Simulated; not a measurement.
A scan (energy against volume; even scaling of the relaxed cell, symmetry kept) gave these values. Calculation: r2SCAN (plane waves to 500 eV, PAW, scalar-relativistic).

Bulk modulus B₀ (third-order Birch-Murnaghan fit): 1.8 GPa
Pressure derivative B₀′ (fit): 3.5
Equilibrium volume of the fit: 123.10 Å³/atom

Task: Of these crystals, all scanned alike, which one is it?
A. hypothetical FeGe (rock salt)
B. Cs (bcc, W type)
C. BaTiO₃ (cubic perovskite)

Result: B, Cs (bcc, W type). The others have, for the bulk modulus: FeGe 86.5 GPa, BaTiO3 180 GPa

All were relaxed with their symmetry unable to fall. BaTiO3 is run without spin polarisation. FeGe was placed on the rocksalt prototype; in this space group it isn't among the measured cells at hand, so it is a hypothetical phase, unless it forms under other conditions; the measured ambient cells at hand have space group No. 198. Relaxed FeGe ends ferromagnetic. The relaxed volume of Cs is well above the measured one; the method has no dispersion term. This is a high-temperature form of BaTiO3. Other magnetic orders were not checked, so this need not be the ground state. (This holds for the magnetic or f-shell members.)

(A scan under strain: stresses follow from slopes of the energy per volume, elastic moduli from its curvatures.)
